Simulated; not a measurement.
# Formation energy of RaSe (WC-type structure)

Method: PBE, scalar-relativistic; no spin polarisation; PAW, 600 eV, 6×6×6 k-mesh, Gaussian smearing of 0.05 eV. The datasets are the program's generated set soft_2.

This is a trial structure: the heavier alkaline earths' oxides and chalcogenides take the rock-salt structure.

Symmetry: P-6m2, No. 187, hexagonal system. Conventional cell: a = 4.656 Å, b = 4.656 Å, c = 4.249 Å, α = 90.00°, β = 90.00°, γ = 120.00°. Ra (site symmetry -6m2) is surrounded by 6 Se at 3.43 Å. Around Se (site symmetry -6m2) lie 6 Ra at 3.43 Å. (Shells end 15 % past the nearest neighbour.)

The elements were computed in their standard states with the same datasets, cutoff and functional (metals past bismuth relaxed, though not below 94.5 % of their measured volumes, the rest of the way estimated from pressure and bulk modulus). Absolute energies hang on the potentials; compare differences alone.

Energy of the relaxed cell (2 atoms, smearing extrapolated to zero): -20830.893 eV. Elements, in eV/atom: Ra -15358.192, Se -5469.080.

Q: What is the formation energy?

A: [-20830.893 − (1 × -15358.192 + 1 × -5469.080)] / 2 = -1.81 eV/atom, or -175 kJ per mole of atoms.

The value is for 0 K, without zero-point energy. Uncorrected semilocal values for oxides, chalcogenides and halides often miss by tenths of an eV an atom. A negative value shows stability against the elements alone, not against other compounds or structures.

Bader charges against formal ones: Ra +1.40 (+2), Se −1.40 (−2). The cations give up 70 % of the formal charge; Bader charges stay under formal ones because the anions' density reaches into the cations' basins.

Formal charges Ra²⁺, Se²⁻ balance and leave closed shells on every ion, so a band insulator is expected, and the gap is 1.70 eV.

Semilocal functionals underestimate band gaps, commonly by a third or more. No spin–orbit coupling, a notable omission for heavy elements.

Wall times with 2 atoms in the input, where recorded: PBE fixed-volume relaxation (7 runs), 7.2 to 11 s each; PBE single point, 25 s. They ran on 2 threads of AMD EPYC 7B13 (Zen 3). Launch command: `dft run input.yaml --threads 2 --pin off --max-ram 3072MiB --backend cpu --events-out ev --progress --plain --runs-dir out`. This isn't a like-for-like benchmark. The hosts were shared with other jobs. The program was a development build.
